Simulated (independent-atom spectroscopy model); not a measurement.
NdCoO₃: electron backscattering and penetration

Material: NdCoO₃, density 7.785 g/cm³ (from a cell in the Crystallography Open Database). Simulated by single-scattering Monte Carlo in a thick homogeneous target (6000 tracks per energy, so values carry statistical noise): Dirac partial-wave elastic cross sections of free atoms and continuous slowing down by the Joy-Luo formula, without straggling or secondary electrons. Tracks are followed down to 3 % of the beam energy or 100 eV, whichever is larger.

Beam tilt 0° from the normal.

```csv
beam (keV),backscatter coefficient,mean exit energy / beam energy,depth holding 99 % of tracks (nm),median deposition depth (nm),radius holding 90 % of exits (nm)
15,0.33,0.72,740,230,400
25,0.34,0.71,1700,520,920
50,0.36,0.71,5300,1600,3000
```

Run: 2.6 s of CPU time on 1 thread of Intel(R) Xeon(R) Processor @ 2.60GHz (shared host), peak memory 0.87 GiB.
